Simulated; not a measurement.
Simulated. Plane-wave DFT: an element X is put into a periodic supercell of the crystal below and the atoms relax. X is one of the candidates, and is told by the neutral defect's formation energy over the elements (uncorrected), its moments where the run had spin, and its relaxed neighbours, eight at most.

```
cell
1.0
    -2.1044    2.1044    4.9271
     2.1044   -2.1044    4.9271
     2.1044    2.1044   -4.9271
Yb Pt Si
1 2 2
Direct
  0.0000 0.0000 0.0000
  0.7500 0.2500 0.5000
  0.2500 0.7500 0.5000
  0.3799 0.3799 0.0000
  0.6201 0.6201 0.0000
```

| quantity | value |
| --- | --- |
| host atoms in supercell | 25 |
| functional | PBE |
| wave cutoff | 420 eV |
| k mesh | 3, 3, 3 |
| k shift | 0, 0, 0 mesh steps |
| gaussian smearing | 0.05 eV |
| start displacement | 0 angstrom |
| electrons started on | no chosen atoms |
| candidate elements | Sc, Sr, Y, Ba, La, Lu |
| found formation energy | 2.83 eV |
| found largest move from host sites | 0.326 angstrom |

```json
{"supercell vector": "A", "supercell times a (host cell vectors)": "0", "supercell times b (host cell vectors)": "-1", "supercell times c (host cell vectors)": "-2"}
{"supercell vector": "B", "supercell times a (host cell vectors)": "1", "supercell times b (host cell vectors)": "-1", "supercell times c (host cell vectors)": "1"}
{"supercell vector": "C", "supercell times a (host cell vectors)": "-2", "supercell times b (host cell vectors)": "0", "supercell times c (host cell vectors)": "-1"}
```

| change element | change kind | change place a (host cell vectors) | change place b (host cell vectors) | change place c (host cell vectors) |
| --- | --- | --- | --- | --- |
| X | on Pt | -0.25 | -0.75 | -1.5 |

```
found neighbour element  found neighbour distance (angstrom)
                     Si                                2.779
                     Si                                2.779
                     Si                                2.779
                     Si                                2.779
                     Pt                                2.992
                     Pt                                2.992
                     Pt                                2.992
                     Pt                                2.992
```

Q: Which element is X?

A: La.

Caveats: 4f shell without a U, which puts 4f levels too near the Fermi level; the atoms kept the symmetry of the start, so a distorted state could lie lower; the supercell is small.

Wall times: PBE single point (25 atoms), 10 s; PBE cell relaxation (2 runs, 5 atoms), 12 to 20 s each; PBE relaxation (25 atoms), 1.8 min. They ran on 8 threads of Arm Neoverse V2. Launch command: `dft run input.yaml --threads 8 --pin off --max-ram 14336MiB --backend cpu --events-out ev --progress --plain --runs-dir out`. The times give a sense of scale, and aren't a controlled comparison. The machines were shared, so the times are rough. The program was a development build.
